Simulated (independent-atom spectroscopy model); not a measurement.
Model calculation of the refractive index n = 1 − δ + i β from Henke atomic scattering factors, independent atoms; the tables cover 30 eV to 30 keV.

The intended calculation: MgTiBi₂O₆, density 7.519 g/cm³, photon energy 1253.6 eV.

Q: This was typed. What does the program do?

```yaml
formula: MgTiBi2O6
density: 7.519   # g/cm3
photon_energy: 45000   # eV
```

A: It refuses the input: photon energy outside the tables. The typed 45000 eV is above 30 keV. The sound input gives δ = 6.530e-04 and β = 2.015e-04.
